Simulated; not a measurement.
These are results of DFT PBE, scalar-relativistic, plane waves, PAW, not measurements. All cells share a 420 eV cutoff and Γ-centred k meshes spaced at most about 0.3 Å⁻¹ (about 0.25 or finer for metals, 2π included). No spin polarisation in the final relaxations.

Each of these unrelaxed guesses is relaxed in cell and atoms within its symmetry. A guess keeps its type if space group and coordination stay and the shape of the cell changes little (axis ratios within about 15 %, angles within 6°); the volume may change.

1. ZnF2

```cif
data_structure
_symmetry_space_group_name_H-M 'P-31m'
_symmetry_Int_Tables_number 162
_cell_length_a 4.5698
_cell_length_b 4.5698
_cell_length_c 4.2113
_cell_angle_alpha 90.000
_cell_angle_beta 90.000
_cell_angle_gamma 120.000
_cell_volume 76.16
loop_
_atom_site_label
_atom_site_type_symbol
_atom_site_symmetry_multiplicity
_atom_site_Wyckoff_symbol
_atom_site_fract_x
_atom_site_fract_y
_atom_site_fract_z
_atom_site_occupancy
Zn1 Zn 2 c 0.33333 0.66667 0.00000 1
Zn2 Zn 1 b 0.00000 0.00000 0.50000 1
F1 F 6 k 0.33340 0.00000 0.25000 1
```

2. BeBi2C2

```cif
data_structure
_symmetry_space_group_name_H-M 'P-6m2'
_symmetry_Int_Tables_number 187
_cell_length_a 4.3126
_cell_length_b 4.3126
_cell_length_c 5.8371
_cell_angle_alpha 90.000
_cell_angle_beta 90.000
_cell_angle_gamma 120.000
_cell_volume 94.02
loop_
_atom_site_label
_atom_site_type_symbol
_atom_site_symmetry_multiplicity
_atom_site_Wyckoff_symbol
_atom_site_fract_x
_atom_site_fract_y
_atom_site_fract_z
_atom_site_occupancy
Be1 Be 1 a 0.00000 0.00000 0.00000 1
Bi1 Bi 2 h 0.33333 0.66667 0.29157 1
C1 C 2 g 0.00000 0.00000 0.69153 1
```

3. LiF

```cif
data_structure
_symmetry_space_group_name_H-M 'Pnma'
_symmetry_Int_Tables_number 62
_cell_length_a 4.7176
_cell_length_b 2.4595
_cell_length_c 4.3253
_cell_angle_alpha 90.000
_cell_angle_beta 90.000
_cell_angle_gamma 90.000
_cell_volume 50.19
loop_
_atom_site_label
_atom_site_type_symbol
_atom_site_symmetry_multiplicity
_atom_site_Wyckoff_symbol
_atom_site_fract_x
_atom_site_fract_y
_atom_site_fract_z
_atom_site_occupancy
Li1 Li 4 c 0.73093 0.25000 0.90458 1
F1 F 4 c 0.54280 0.25000 0.24904 1
```

4. YAs2O5

```cif
data_structure
_symmetry_space_group_name_H-M 'P-3m1'
_symmetry_Int_Tables_number 164
_cell_length_a 5.9709
_cell_length_b 5.9709
_cell_length_c 3.5932
_cell_angle_alpha 90.000
_cell_angle_beta 90.000
_cell_angle_gamma 120.000
_cell_volume 110.94
loop_
_atom_site_label
_atom_site_type_symbol
_atom_site_symmetry_multiplicity
_atom_site_Wyckoff_symbol
_atom_site_fract_x
_atom_site_fract_y
_atom_site_fract_z
_atom_site_occupancy
Y1 Y 1 a 0.00000 0.00000 0.00000 1
As1 As 2 d 0.33333 0.66667 0.50000 1
O1 O 2 d 0.33333 0.66667 0.90259 1
O2 O 3 f 0.00000 0.50000 0.50000 1
```

Problem. Which keep their type?

Solution. Guess 1 keeps its type.

```tsv
guess	kept	start group	end group	V start (Å³/atom)	V end	b/a and c/a, end over start	nearest neighbours start	nearest neighbours end
1	yes	P-31m	P-31m	8.5	11.9	1.00, 0.94	F 3, Zn 6	F 3, Zn 6
2	no	P-6m2	P-6m2	18.8	23.1	1.00, 2.10	Be 2, Bi 4, C 1	Be 2, Bi 3, C 1
3	no	Pnma	Fm-3m	6.3	8.4	-	F 5, Li 5	F 6, Li 6
4	no	P-3m1	P-3m1	13.9	18.9	1.00, 2.16	As 1, O 1/2, Y 32	As 4, O 1/2, Y 6
```

Neighbours count within 15 % of an atom's shortest distance; end groups are read at 0.02 Å (0.05 Å in metals).

Weakly bound directions are ill-defined at this level, which has no dispersion term (BeBi2C2 P-6m2). Spin–orbit coupling, which can matter for Bi, is left out. In YAs2O5 P-3m1 an odd number of electrons in the primitive cell allows no gap without spin; a larger cell or a magnetic state could open one. A magnetic state wasn't ruled out in cells without spin, among them YAs2O5 P-3m1. Cells relaxed within their symmetry can be saddle points.

In counts of neighbours, a slash parts the counts of unlike sites.

Run times: 4 of the runs behind this (PBE cell relaxation; inputs of 2 to 9 atoms) took 1.7 s to 2.3 min of wall time each, on one thread of various Arm Neoverse and Intel Xeon processors. Launch command: `dft run input.yaml --threads 1 --pin off --max-ram 2560MiB --backend cpu --events-out ev --progress --plain --runs-dir out`. The hosts were shared with other jobs. The program was a development build.
